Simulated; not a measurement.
Starting cell, NbN (rock salt):

```xyz
2
Lattice="0.0000 2.2106 2.2106 2.2106 0.0000 2.2106 2.2106 2.2106 0.0000" Properties=species:S:1:pos:R:3 pbc="T T T"
N      0.0000     0.0000     0.0000
Nb     2.2106     2.2106     2.2106
```

Scan: atom 1 (N, nearest neighbour Nb at 2.211 Å; its periodic images, 3.1 Å or more away, move with it) is displaced along Cartesian x, direction (1.000, 0.000, 0.000) in Cartesian axes, by s. The other atoms stay.

All values below come from PBE (plane waves to 420 eV, PAW, scalar-relativistic). k mesh 15×15×15 (Γ-centred), Fermi-Dirac smearing 0.05 eV. Energies are smeared free energies. Compression counts positive. Left out: 4 of 11 points, with atoms too close for the PAW data. With partly filled bands, energies and forces of such displacements shift with the k mesh and the smearing. F∥ is the force on the atom along that direction. NbN is run without spin polarisation. NbN was relaxed with its symmetry unable to fall. This is a high-temperature form of NbN. ΔE is measured from the undisplaced structure.

```csv
s (Å),P (GPa),ΔE (meV/cell),F∥ (eV/Å)
-0.396,?,787,?
-0.264,10.5,284,?
-0.132,2.5,62,1.021
0.000,0.0,0,0.000
0.132,2.5,62,-1.021
0.264,10.5,284,?
0.396,?,787,?
```

**Question.** Complete the blanks.

**Answer.** 
- -0.396, P (GPa): 25.2
- -0.396, F∥ (eV/Å): 5.382
- -0.264, F∥ (eV/Å): 2.553
- 0.264, F∥ (eV/Å): -2.553
- 0.396, P (GPa): 25.2
- 0.396, F∥ (eV/Å): -5.382

(For displaced atoms, the force is minus the slope of the energy, and its curvature is a force constant, which sets phonon frequencies.)
